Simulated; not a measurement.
TiS2:
```
TiS2
1.0
    3.41480     0.00000     0.00000
   -1.70740     2.95731     0.00000
    0.00000     0.00000     5.78908
Ti S
1 2
Direct
  0.00000   0.00000   0.00000
  0.33333   0.66667   0.24213
  0.66667   0.33333   0.75787
```

Relaxed with r²SCAN+D4.

Problem. Map the electron localisation function on the plane through (0.000, 0.000, 0.000) spanned by u = [0, 0, 1] and v = [1, -1, 0] in lattice vectors, from plane-wave PAW r²SCAN+D4.

Solution. x is the fraction of u, y of v (the angle between them is 90°; rows are the nearest grid lines); atoms in the plane: Ti at (0.00, 0.00), S at (0.24, 0.33), S at (0.76, 0.67).
```
y \ x   0.000  0.103  0.172  0.276  0.379  0.448  0.552  0.621  0.724  0.828  0.897   1.00
------  -----  -----  -----  -----  -----  -----  -----  -----  -----  -----  -----  -----
1.00    0.007  0.600  0.057  0.058  0.026  0.009  0.009  0.026  0.058  0.057  0.600  0.007
0.933   0.491  0.525  0.055  0.088  0.033  0.011  0.019  0.081  0.221  0.083  0.583  0.491
0.833   0.094  0.043  0.102  0.096  0.032  0.015  0.334  0.745  0.856  0.801  0.393  0.094
0.767   0.234  0.064  0.087  0.059  0.021  0.021  0.710  0.887  0.820  0.846  0.803  0.234
0.700   0.459  0.063  0.046  0.027  0.012  0.035  0.837  0.919  0.161  0.432  0.788  0.459
0.600   0.402  0.106  0.140  0.115  0.033  0.027  0.786  0.908  0.524  0.671  0.801  0.402
0.533   0.239  0.440  0.647  0.673  0.405  0.051  0.407  0.818  0.838  0.826  0.745  0.239
0.467   0.239  0.745  0.826  0.838  0.818  0.407  0.051  0.405  0.673  0.647  0.440  0.239
0.400   0.402  0.801  0.671  0.524  0.908  0.786  0.027  0.033  0.115  0.140  0.106  0.402
0.300   0.459  0.788  0.432  0.161  0.919  0.837  0.035  0.012  0.027  0.046  0.063  0.459
0.233   0.234  0.803  0.846  0.820  0.887  0.710  0.021  0.021  0.059  0.087  0.064  0.234
0.167   0.094  0.393  0.801  0.856  0.745  0.334  0.015  0.032  0.096  0.102  0.043  0.094
0.0667  0.491  0.583  0.083  0.221  0.081  0.019  0.011  0.033  0.088  0.055  0.525  0.491
0.000   0.007  0.600  0.057  0.058  0.026  0.009  0.009  0.026  0.058  0.057  0.600  0.007
```

The density is the valence pseudo-density with augmentation charge, so density and ELF within about 1 Å of a nucleus are not all-electron values.

Space group P-3m1 (CdI2 type). The r²SCAN+D4 relaxation kept the symmetry of its start; phonons on a q-mesh show no instability. No spin polarisation was allowed.

Potentials: the later of the program's two PAW sets.
